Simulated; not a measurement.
Property card for BN

BN:
Space group Fm-3m (No. 225); a = b = c = 3.4679 Å, α = β = γ = 90.00°

```
atom  site  symmetry       x       y       z
----  ----  --------  ------  ------  ------
N       4a      m-3m  0.0000  0.0000  0.0000
B       4b      m-3m  0.5000  0.5000  0.5000
```
(The calculation used a cell of 2 atoms; values per cell refer to that cell.)

Space group Fm-3m (No. 225), rock salt; conventional cell a = b = c = 3.4679 Å, α = β = γ = 90.00°.

Method: plane-wave PAW HSE06. Structure relaxed to zero pressure with the same functional. Other levels are named where they apply.

### Cell and energy

```json
{
  "volume_per_atom": "5.21 Å³",
  "density": "3.95 g/cm³"
}
```

### Electronic structure

```json
{
 "band_gap": "2.36 eV (indirect)",
 "valence_band_maximum": "on the K–Γ line, 56 % of the way from K",
 "conduction_band_minimum": "at X (3 equivalent valleys)",
 "smallest_direct_gap_on_the_standard_path": "7.34 eV"
}
```

### Mechanics

```json
{
  "Bulk modulus (Birch–Murnaghan fit)": "425 GPa",
  "Pressure derivative B′": "3.8"
}
```

### Charges

```json
{
  "bader_charges": "N -2.13, B +2.13 e"
}
```

The cell is a constructed one: a structure type filled with these elements; neither database checked (COD, Materials Project) lists it. It is not the phase usual at ambient conditions (space group No. 186, 194, 216). The cell was relaxed with HSE06 under the symmetry of its start; its stability against distortions is not shown here. The hybrid was solved on a coarse mesh, the path and, where they were found, the r²SCAN edge points; its band edges are the extreme levels among these.

Potentials: the later of the program's two PAW sets.
